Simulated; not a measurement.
TiAl$_{2}$:
```
CELL_PARAMETERS angstrom
     -1.97511     1.97511    12.07729
      1.97511    -1.97511    12.07729
      1.97511     1.97511   -12.07729
ATOMIC_POSITIONS crystal
  Ti 0.67200 0.17200 0.50000
  Ti 0.92200 0.92200 0.00000
  Ti 0.07800 0.07800 0.00000
  Ti 0.82800 0.32800 0.50000
  Al 0.41369 0.41369 0.00000
  Al 0.16369 0.66369 0.50000
  Al 0.33631 0.83631 0.50000
  Al 0.58631 0.58631 0.00000
  Al 0.24999 0.24999 0.00000
  Al 0.99999 0.49999 0.50000
  Al 0.50001 0.00001 0.50000
  Al 0.75001 0.75001 0.00000
```

Relaxed with r²SCAN. Special points in fractions of this cell's reciprocal vectors: Γ (0.000, 0.000, 0.000); X (0.000, 0.000, 0.500); P (0.250, 0.250, 0.250); N (0.000, 0.500, 0.000); M (0.500, 0.500, -0.500); S (0.257, 0.743, -0.257); S0 (-0.257, 0.257, 0.257); R (-0.013, 0.013, 0.500); G (0.500, 0.500, -0.013).

Problem. List the band energies nearest the Fermi level at these points for the unnamed program at the r²SCAN level (PAW).

Solution. In eV from the Fermi level; about four levels below and three above (degenerate sets whole), none deeper than 8.9 eV; points with the same levels are listed once.

| k | below | above |
|---|---|---|
| Γ | -0.81 -0.81 -0.77 -0.77 -0.54 | 0.18 0.34 0.61 0.61 |
| X | -0.99 -0.99 -0.75 -0.75 | 1.28 1.28 1.43 1.43 |
| P | -1.25 -1.25 -0.66 -0.66 | 1.28 1.28 1.43 1.43 |
| N | -1.35 -0.89 -0.46 -0.45 | 0.52 0.79 1.12 |
| M | -0.81 -0.81 -0.77 -0.77 | 0.25 0.25 0.79 0.79 |
| S | -1.30 -0.86 -0.59 -0.32 | 0.46 0.79 1.10 |
| R | -1.00 -1.00 -0.73 -0.73 | 1.27 1.27 1.43 1.43 |

Space group I4_1/amd. The workflow started from a Materials Project entry (that database holds measured and hypothetical structures alike); the Crystallography Open Database copy checked does not list it. COD files the formula under space group No. 65. The structure is the ordered HfGa$_{2}$ type: Ti and Al share a slightly tetragonal, nearly fcc lattice, each on its own sites. Its standing as an ambient phase is unchecked. The cell was relaxed with r²SCAN under the symmetry of its start; its stability against distortions is not shown here. No spin polarisation was allowed.

Potentials: the later of the program's two PAW sets.
